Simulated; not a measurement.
A run. Input:

Input:
```yaml
crystal:
  lattice:
    - [4.1376951323, 0.0, 0.0]
    - [-2.0688475662, 3.5833490977, 0.0]
    - [0.0, 0.0, 35.0]
  periodic: [true, true, false]
  atoms:
    - { symbol: Ge, position: [0.3333333333, 0.6666666667, 0.491612] }
    - { symbol: Ge, position: [0.6666666667, 0.3333333333, 0.508388] }
    - { symbol: F, position: [0.3333333333, 0.6666666667, 0.4408434] }
    - { symbol: F, position: [0.6666666667, 0.3333333333, 0.5591566] }
kpoints:
  mp_grid: { grid: [12, 12, 1] }
basis: { xc_grid: 2 }
hamiltonian:
  xc: pbe
  pseudopotentials: { kind: paw }
scf:
  occupations: { method: gaussian, width: 0.05 }
relax:
  f_tol: 0.02
  max_steps: 150
  cell: {}
output:
  eigenvalues: true
```

Output (shortened):

```
Pseudopotential: Ge, paw, valence charge 14
Pseudopotential: F, paw, valence charge 7
Functional definition: PBE
Crystal: 4 atoms, lattice volume = 518.938 Å³
Basis set: ecut = 420 eV, 10005 PW (Γ), exchange–correlation on 60×60×480 points (8 copies of the dense FFT grid, shifted against one another)
Bands: 26, of which v1, the nominal top of the filled ones, is band 21 counted from 1 (20 counted from 0)
Symmetry: 12 space group operations
Space group: P-3m1 (ITA 164), of the structure as read, at distance tolerance 8.0e-5 Å
k-points: 19 of 144
SCF 1 converged in 9 iterations: F = -10206.550888 eV  dr2 = 7.02e-11
relax step   1: F+E_penalty+E_count = -10206.55088846 eV  Δ(F+E_penalty+E_count) = +0.000e0 eV  max|allowed force component| = 3.717e-1 eV/Å  Δτ_max = 0.0000 Å  P = +1.747 N/m  Ω = 518.938 Å³  fix = [c, alpha, beta]  reactions: c +0.000 N/m  (9 SCF iters, dr2 …
Crystal: 4 atoms, lattice volume = 531.135 Å³
Basis set: ecut = 420 eV, 10239 PW (Γ), exchange–correlation on 60×60×480 points (8 copies of the dense FFT grid, shifted against one another)
SCF 2 converged in 8 iterations: F = -10206.578827 eV  dr2 = 2.01e-10
relax step   2: F+E_penalty+E_count = -10206.57882671 eV  Δ(F+E_penalty+E_count) = -2.794e-2 eV  max|allowed force component| = 1.182e-1 eV/Å  Δτ_max = 0.0183 Å  P = +0.821 N/m  Ω = 531.135 Å³  energy of the carried Pulay correction = -4.196e-3 eV  fix = [c, …
Crystal: 4 atoms, lattice volume = 545.968 Å³
Basis set: ecut = 420 eV, 10635 PW (Γ), exchange–correlation on 60×60×480 points (8 copies of the dense FFT grid, shifted against one another)
SCF 3 converged in 5 iterations: F = -10206.587797 eV  dr2 = 2.13e-7
relax step   3: F+E_penalty+E_count = -10206.58779698 eV  Δ(F+E_penalty+E_count) = -8.970e-3 eV  max|allowed force component| = 4.964e-2 eV/Å  Δτ_max = 0.0168 Å  P = +0.188 N/m  Ω = 545.968 Å³  energy of the carried Pulay correction = -9.169e-3 eV  fix = [c, …
Crystal: 4 atoms, lattice volume = 550.496 Å³
Basis set: ecut = 420 eV, 10755 PW (Γ), exchange–correlation on 60×60×480 points (8 copies of the dense FFT grid, shifted against one another)
SCF 4 converged in 5 iterations: F = -10206.587130 eV  dr2 = 1.24e-8
relax step   4: F+E_penalty+E_count = -10206.58712972 eV  Δ(F+E_penalty+E_count) = +6.673e-4 eV  max|allowed force component| = 2.774e-2 eV/Å  Δτ_max = 0.0044 Å  P = -0.011 N/m  Ω = 550.496 Å³  energy of the carried Pulay correction = -1.066e-2 eV  fix = [c, …
Crystal: 4 atoms, lattice volume = 550.302 Å³
SCF 5 converged in 4 iterations: F = -10206.587226 eV  dr2 = 2.54e-8
relax step   5: F+E_penalty+E_count = -10206.58722571 eV  Δ(F+E_penalty+E_count) = -9.599e-5 eV  max|allowed force component| = 7.359e-3 eV/Å  Δτ_max = 0.0010 Å  P = -0.002 N/m  Ω = 550.302 Å³  energy of the carried Pulay correction = -1.060e-2 eV  fix = [c, …
Crystal: 4 atoms, lattice volume = 550.302 Å³
SCF 6 converged in 7 iterations: F = -10206.603917 eV  dr2 = 1.59e-11
relax step   6: F+E_penalty+E_count = -10206.60391650 eV  Δ(F+E_penalty+E_count) = -1.669e-2 eV  max|allowed force component| = 7.348e-3 eV/Å  Δτ_max = 0.0000 Å  P = +0.235 N/m  Ω = 550.302 Å³  fix = [c, alpha, beta]  reactions: c +0.000 N/m  stress off …
Crystal: 4 atoms, lattice volume = 555.490 Å³
Basis set: ecut = 420 eV, 10815 PW (Γ), exchange–correlation on 60×60×480 points (8 copies of the dense FFT grid, shifted against one another)
SCF 7 converged in 5 iterations: F = -10206.603411 eV  dr2 = 5.59e-8
relax step   7: F+E_penalty+E_count = -10206.60341131 eV  Δ(F+E_penalty+E_count) = +5.052e-4 eV  max|allowed force component| = 9.555e-4 eV/Å  Δτ_max = 0.0032 Å  P = +0.041 N/m  Ω = 555.490 Å³  energy of the carried Pulay correction = -1.783e-3 eV  fix = [c, …
Crystal: 4 atoms, lattice volume = 555.490 Å³
SCF 8 converged in 7 iterations: F = -10206.605196 eV  dr2 = 1.00e-11
relax step   8: F+E_penalty+E_count = -10206.60519551 eV  Δ(F+E_penalty+E_count) = -1.784e-3 eV  max|allowed force component| = 1.010e-3 eV/Å  Δτ_max = 0.0000 Å  P = +0.050 N/m  Ω = 555.490 Å³  fix = [c, alpha, beta]  reactions: c +0.000 N/m  stress off …
Crystal: 4 atoms, lattice volume = 556.889 Å³
SCF 9 converged in 5 iterations: F = -10206.604795 eV  dr2 = 1.10e-9
relax step   9: F+E_penalty+E_count = -10206.60479471 eV  Δ(F+E_penalty+E_count) = +4.008e-4 eV  max|allowed force component| = 1.368e-3 eV/Å  Δτ_max = 0.0010 Å  P = +0.001 N/m  Ω = 556.889 Å³  energy of the carried Pulay correction = -4.627e-4 eV  fix = [c, …
Crystal: 4 atoms, lattice volume = 556.889 Å³
SCF 10 converged in 6 iterations: F = -10206.605298 eV  dr2 = 3.07e-12
relax step  10: F+E_penalty+E_count = -10206.60529797 eV  Δ(F+E_penalty+E_count) = -5.033e-4 eV  max|allowed force component| = 1.399e-3 eV/Å  Δτ_max = 0.0000 Å  P = +0.003 N/m  Ω = 556.889 Å³  fix = [c, alpha, beta]  reactions: c +0.000 N/m  stress off …
SCF converged after 6 iterations
Free energy (F): -10206.605298 eV
Harris-Foulkes:  -10206.605298 eV  (|F-HF|=1.90e-9)
Internal energy: -10206.604894 eV  (E = F + TS)
E sigma→0 (E₀):  -10206.605096 eV
Entropy (-TS):   -0.000404 eV (-0.101 meV/atom)
Fermi energy:    -7.058027 eV
--- Per-component energies (eV) ---
  E_band       = -960.083635
  E_kinetic    = 631.190355
  E_local      = -80049.533604  (includes V_loc(G=0)·N_el)
  E_nonlocal   = 983.791917
  E_hartree    = 39280.538649
  E_xc         = -308.104163
  E_vxc        = -330.135867  (∫ρ·V_xc dr)
  E_paw        = -4440.060842  (= ΣΔE_a)
  E_vpaw       = -756.478572  (= ΣTr[D̂ρ^β])
  E_aug_tail   = 0.004806  (compensation charges beyond the density's cutoff)
  E_ewald      = 33695.567988
  E_smearing   = -0.000404  (= −TS)
  E_closure    =  0.000000  (closes the sum)
  Σ components = -10206.605298   (vs F -10206.605298, Δ=0.00e0)
--- Forces (eV/Å), atoms counted from 1 ---
  atom   1  Ge     0.00000000     0.00000000    -0.00139876
  atom   2  Ge     0.00000000     0.00000000     0.00139876
  atom   3  F      0.00000000     0.00000000    -0.00076965
  atom   4  F      0.00000000     0.00000000     0.00076965
  max |Σ_I F_I| component: 1.85e-17 eV/Å
--- 2D stress c σ (N/m, compression-positive) ---
        0.003493       0.000000       0.000000
        0.000000       0.003493       0.000000
        0.000000       0.000000       0.000000
  P = ½ c Tr σ = 0.0035 N/m
--- Band table (eV; the first three rows and the last of 19) ---
  k-point 0: bands = ["-31.9960", "-31.9397", "-31.5259", "-31.5259", "-31.4986", "-31.4986", "-31.3854", "-31.3854", "-31.3645", "-31.3645", "-29.6471", "-29.5953", "-17.4974", "-13.4489", "-11.5626", "-11.1138", "-11.1138", "-10.8802", "-10.8802", …
  k-point 1: bands = ["-31.9953", "-31.9408", "-31.5297", "-31.5266", "-31.4953", "-31.4945", "-31.3914", "-31.3905", "-31.3619", "-31.3585", "-29.6454", "-29.5952", "-17.4413", "-13.4790", "-11.5790", "-11.1653", "-11.1293", "-10.8802", "-10.8727", …
  k-point 2: bands = ["-31.9932", "-31.9439", "-31.5372", "-31.5268", "-31.4892", "-31.4846", "-31.4042", "-31.3984", "-31.3587", "-31.3478", "-29.6405", "-29.5950", "-17.2748", "-13.5835", "-11.6260", "-11.3118", "-11.1708", "-10.8810", "-10.8533", …
  k-point 18: bands = ["-31.9711", "-31.9711", "-31.5779", "-31.4783", "-31.4499", "-31.4499", "-31.4361", "-31.4361", "-31.4162", "-31.2964", "-29.6057", "-29.6057", "-15.3916", "-15.3916", "-11.7828", "-11.7828", "-11.7456", "-10.9800", "-10.5350", …
--- Relaxed structure (7 steps of the walk, 7 accepted, 3 SCFs on fresh bases) ---
  F+E_penalty+E_count = -10206.60529797 eV   max|allowed force component| = 1.399e-3 eV/Å   (the final SCF, on the basis selected at the relaxed cell)
  cell:  # Å, volume = 556.8894 Å³
    - [4.286325360668865, 2.990452273597129e-11, 4.937491479093884e-81]
    - [-2.143162680360331, 3.712066651209781, -2.4030932825614216e-81]
    - [4.1765329789267e-80, 6.41253735790467e-82, 35.0]
  atoms:
    - { symbol: Ge, position: [0.33333333333333337, 0.6666666666666667, 0.4916635192244191] }
    - { symbol: Ge, position: [0.6666666666666667, 0.33333333333333337, 0.508336480775581] }
    - { symbol: F, position: [0.33333333333333337, 0.6666666666666667, 0.44105212350409656] }
    - { symbol: F, position: [0.6666666666666667, 0.33333333333333337, 0.5589478764959035] }
```

Cost: around 3 core-minutes (rough) on shared cores.

The layer was typed in or built on a layer type; whether it exists free-standing was not checked. The PBE relaxation kept the symmetry of its start; its stability against distortions is not shown here. Spin–orbit coupling is left out wherever it is not named.

Potentials: the later of the program's two PAW sets.

The program is a plane-wave DFT code.
